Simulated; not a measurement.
**Question.** BaGaSnH in space group P3m1 (No. 156; Ba on 1b, Ga on 1a, Sn on 1c, H on 1a) is relaxed with PBEsol in a plane-wave PAW code. What lattice parameters of the conventional cell result?

**Answer.** a = 4.532 Å, c = 5.207 Å.

**Question.** Give the free coordinates with the occupied sites.

**Answer.** In one choice of origin and axes:

| atom | site | symmetry | x | y | z |
|---|---|---|---|---|---|
| Ba | 1b | 3m. | 0.3333 | 0.6667 | 0.9998 |
| Ga | 1a | 3m. | 0.0000 | 0.0000 | 0.4165 |
| Sn | 1c | 3m. | 0.6667 | 0.3333 | 0.5430 |
| H | 1a | 3m. | 0.0000 | 0.0000 | 0.0844 |

**Question.** Is it a metal or does it have a gap at this level?

**Answer.** A gap of 0.32 eV, direct.

The first step of the workflow began from a Materials Project structure, measured or hypothetical; the Crystallography Open Database files this formula in space group No. 156, but the cells were not matched. Whether it is the stable phase at ambient conditions was not checked. Symmetry was held in the PBEsol relaxation; whether a distortion lowers the energy is not shown. Scalar-relativistic: spin–orbit coupling is off unless named, which matters more the heavier the elements.

Potentials: the later of the program's two PAW sets.
